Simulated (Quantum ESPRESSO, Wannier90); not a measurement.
## Wannierisation of GeS2 (I-42d)

Structure: Materials Project mp-7582, symmetrised, not relaxed again. COD (Crystallography Open Database) has the formula in 5 space groups, this one among them (matched by group alone). Level: LDA, no spin polarisation, no spin-orbit coupling; pw.x of Quantum ESPRESSO at 63 Ry with PseudoDojo potentials, 6×6×6 k-points, Wannier90. Density: 8×8×8 mesh, cold smearing 0.01 Ry. Spin-orbit coupling, left out, would split the p-like bands by a few tenths of an eV.

```
begin unit_cell_cart
ang
    5.6833800000    0.0000000000    0.0000000000
    0.0000000000    5.6833800000    0.0000000000
   -2.8416900000   -2.8416900000    4.4859300000
end unit_cell_cart
mp_grid = 6 6 6
```

Question: Which shells of neighbouring k-points and which b-vectors and weights does Wannier90 pick for this cell and mesh?

Answer: 
```
 *---------------------------------- K-MESH ----------------------------------*
 +----------------------------------------------------------------------------+
 |                    Distance to Nearest-Neighbour Shells                    |
 |                    ------------------------------------                    |
 |          Shell             Distance (Ang^-1)          Multiplicity         |
 |          -----             -----------------          ------------         |
 |             1                   0.218114                      8            |
 |             2                   0.233440                      2            |
 |             3                   0.260578                      4            |
 |             4                   0.349850                      8            |
 |             5                   0.368512                      4            |
 |             6                   0.395680                      8            |
 |             7                   0.428223                     16            |
 |             8                   0.436229                      8            |
       ... (lines left out)
 +----------------------------------------------------------------------------+
 | The b-vectors are chosen automatically                                     |
 | The following shells are used:                       1,  2                 |
 +----------------------------------------------------------------------------+
 |                        Shell   # Nearest-Neighbours                        |
 |                        -----   --------------------                        |
 |                          1               8                                 |
 |                          2               2                                 |
 +----------------------------------------------------------------------------+
 | Completeness relation is fully satisfied [Eq. (B1), PRB 56, 12847 (1997)]  |
 +----------------------------------------------------------------------------+
 |                  b_k Vectors (Ang^-1) and Weights (Ang^2)                  |
 |                  ----------------------------------------                  |
 |            No.         b_k(x)      b_k(y)      b_k(z)        w_b           |
 |            ---        --------------------------------     --------        |
 |             1         0.000000    0.184256    0.116720     7.363701        |
 |             2         0.184256    0.000000    0.116720     7.363701        |
 |             3         0.000000   -0.184256   -0.116720     7.363701        |
 |             4         0.000000   -0.184256    0.116720     7.363701        |
 |             5        -0.184256    0.000000   -0.116720     7.363701        |
 |             6        -0.184256    0.000000    0.116720     7.363701        |
 |             7         0.000000    0.184256   -0.116720     7.363701        |
 |             8         0.184256    0.000000   -0.116720     7.363701        |
 |             9         0.000000    0.000000    0.233440     1.811545        |
 |            10         0.000000    0.000000   -0.233440     1.811545        |
```
